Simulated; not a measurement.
LiNbO$_{3}$:
```cif
data_Li6Nb6O18
_chemical_formula_sum 'Li6 Nb6 O18'
_space_group_name_H-M_alt 'R-3c :H'
_space_group_IT_number 167
_space_group_name_Hall '-R 3 2"c'
_cell_length_a 5.18436
_cell_length_b 5.18436
_cell_length_c 13.68949
_cell_angle_alpha 90.000
_cell_angle_beta 90.000
_cell_angle_gamma 120.000
loop_
_atom_site_label
_atom_site_type_symbol
_atom_site_symmetry_multiplicity
_atom_site_Wyckoff_symbol
_atom_site_fract_x
_atom_site_fract_y
_atom_site_fract_z
_atom_site_occupancy
Li1 Li 6 a 0.00000 0.00000 0.25000 1
Nb1 Nb 6 b 0.00000 0.00000 0.00000 1
O1 O 18 e 0.37840 0.37840 0.25000 1
```
(The calculation used a cell of 10 atoms; values per cell refer to that cell.)

This is the r²SCAN-relaxed structure.

Question: All from the unnamed program at the r²SCAN level (PAW), unless another level is named. Estimate the Born charges (a third of the trace).

Answer: Li +1.12, Nb +8.49, O -3.20 e.

Question: Give the Bader charges.

Answer: Li +0.91, Nb +2.92, O -1.28 e.

Question: What about the electronic dielectric constant ε∞ (DFPT)?

Answer: 5.54 (xx = yy), 6.11 (zz).

The workflow started from a Materials Project entry (that database holds measured and hypothetical structures alike); the Crystallography Open Database files this formula in space group No. 167, but the cells were not matched. It is not the phase usual at ambient conditions (space group No. 161). Symmetry was held in the r²SCAN relaxation. At this level the phase is dynamically unstable (imaginary phonons). No spin polarisation was allowed. Scalar-relativistic: spin–orbit coupling is off unless named, which matters more the heavier the elements.

Potentials: the earlier of the program's two PAW sets. The files were generated under PBE; for other functionals the program regenerates the frozen cores, and for LDA and PBEsol the local potential too.
